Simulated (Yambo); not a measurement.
Yambo run on GaP (wurtzite, space group P6_3mc, No. 186). The wavefunctions are PBE (stringent potentials; Quantum ESPRESSO, PseudoDojo norm-conserving, 114 Ry, without SOC) ones on a 3×3×2 mesh (26 occupied bands); a = 3.8348 Å, b = 3.8348 Å, c = 6.3168 Å, α = 90.00°, β = 90.00°, γ = 120.00°.

Yambo input:

```
rim_cut
gw0
dyson
el_el_corr
HF_and_locXC
ppa
em1d
RandQpts= 1000000
RandGvec= 1 Ry
EXXRLvcs= 114 Ry
VXCRLvcs= 456 Ry
Chimod= "HARTREE"
% BndsRnXp
 9 | 361 |
%
NGsBlkXp= 15 Ry
% LongDrXp
 1.0 | 1.0 | 1.0 |
%
PPAPntXp= 27.2114 eV
% GbndRnge
 1 | 361 |
%
GTermKind= "none"
DysSolver= "n"
ExtendOut
% QPkrange
 1 | 1 | 26 | 27 |
%
```

k points by index: 1 = Γ.

Table of the .qp output:

```
#    K-point    Band    Eo [eV]    E [eV]    E-Eo [eV]    Vxc [eV]    Vnlxc [eV]    Sc|Eo [eV]    Sc|E [eV]    dSc/dw|Eo [eV]    Re(Z)    Im(Z)
#
    1    26    0.000000    -0.731960    -0.731960    -13.33969    -15.38603    1.110056    1.314384    -7.595241    0.781785    -0.001399
    1    27    1.376237    1.471376    0.095139    -11.90792    -7.504185    -4.284239    -4.308598    -6.958722    0.796348    -0.001353
```
(The two width columns are left out.) Convergence of these settings isn't established.

Geometry relaxed with PBEsol.

This is not the ordinary phase of the substance; no match was found in the copy of COD used, and its stability was not checked.
